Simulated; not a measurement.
**PaSi2 (ThSi2-type structure)**

Computed with an electronic-structure code (plane waves, PAW, 420 eV cutoff): PBE, scalar-relativistic, collinear spin, Γ-centred 10×10×10 mesh, 0.05 eV Gaussian smearing; PAW files: the program's generated set soft_2.

```cif
data_structure
_symmetry_space_group_name_H-M 'I4_1/amd:1'
_symmetry_Int_Tables_number 141
_cell_length_a 3.9578
_cell_length_b 3.9578
_cell_length_c 14.2925
_cell_angle_alpha 90.000
_cell_angle_beta 90.000
_cell_angle_gamma 90.000
_cell_volume 223.88
loop_
_atom_site_label
_atom_site_type_symbol
_atom_site_symmetry_multiplicity
_atom_site_Wyckoff_symbol
_atom_site_fract_x
_atom_site_fract_y
_atom_site_fract_z
_atom_site_occupancy
Pa1 Pa 4 a 0.00000 0.00000 0.00000 1
Si1 Si 8 e 0.00000 0.00000 0.41779 1
```

This is a trial structure made by placing the elements on a prototype's sites, so it needn't be the stable form.

Magnetic state: non-magnetic, site spin moments none.

The cell above was scaled in volume, and shape and atoms were relaxed at each volume within its symmetry. Energies are counted from the cell above.

The cell is relaxed to zero pressure at this level.

```csv
V (Å³/atom),ΔE (meV/atom),P (GPa)
17.63,26.2,8.6
17.91,13.5,6.0
18.28,3.3,2.9
18.66,0.0,0.1
19.03,2.8,-2.4
19.40,?,?
19.96,32.8,-7.6
20.52,63.7,-10.0
```

Task: Fill in the withheld row.

Result: ΔE (meV/atom): 11.2, P (GPa): -4.7.

Task: What do the points give for the equilibrium volume, the bulk modulus and its pressure derivative (third-order Birch–Murnaghan)?

Result: V0 = 18.66 Å³/atom, B0 = 132 GPa, B0′ = 4.6.

B0·V0 = 131.8 GPa × 18.66 Å³ = 15.35 eV/atom sets the scale: near the minimum ΔE ≈ ½ B0 V0 x², with x = V/V0 − 1, and a pressure of 1.3 GPa squeezes the volume by about 1 %. At the ends of the curve: x = −5.5 % predicts 23.5 meV/atom and the run gives 26.2; x = +10.0 % predicts 76.1 meV/atom and the run gives 63.7. Compression costs more and expansion less than the parabola says, since the crystal stiffens as it shrinks; B0′ measures that.

Spin–orbit coupling, which matters for such heavy elements, is left out. The run wasn't fully tested for a lower electronic state. The run is a metal.

Timing: 8 of the runs behind this (inputs of 6 atoms) took 50 to 78 s of wall time each (median 57 s), on 4 threads (processor not recorded). The program was a development build.
